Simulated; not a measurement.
Na2PdSe2 in space group Cmc2_1 (No. 36; Pearson symbol oS20) at seven volumes, r²SCAN (plane waves, PAW), shape and atoms relaxed at each. One row is withheld.

```tsv
V (Å³/atom)	P (GPa)	gap on the k-mesh (eV)
20.463	4.06	0.93
21.138	2.47	0.92
21.813	1.13	0.92
22.487	0.00	0.91
23.162	-0.97	0.91
23.837	-1.77	0.90
24.511	?	?
```

Fit the shown pressures and predict the withheld one.

P = (3/2)B₀(x^(7/2) − x^(5/2))[1 + (3/4)(B′ − 4)(x − 1)] with x = (V₀/V)^(2/3). Least squares on the six rows gives V₀ = 22.485 Å³/atom, B₀ = 34.7 GPa, B′ = 4.58. At V = 24.511, x = 0.9441 and P = -2.46 GPa. The run itself gave -2.42 GPa.

Do the same for the gap.

A parabola in y = ln(V/V₀) gives E_g = 0.91 + (-0.2)y + (0)y² eV; at y = 0.0863 the fit with unrounded coefficients gives 0.90 eV. The run gave 0.90 eV.

The first step of the workflow began from a Materials Project structure, measured or hypothetical; the Crystallography Open Database copy checked does not list it. Its standing as an ambient phase is unchecked. The cell was relaxed with r²SCAN under the symmetry of its start; its stability against distortions is not shown here. The run is not spin-polarised. Scalar-relativistic: spin–orbit coupling is off unless named, which matters more the heavier the elements.

Potentials: the later of the program's two PAW sets.
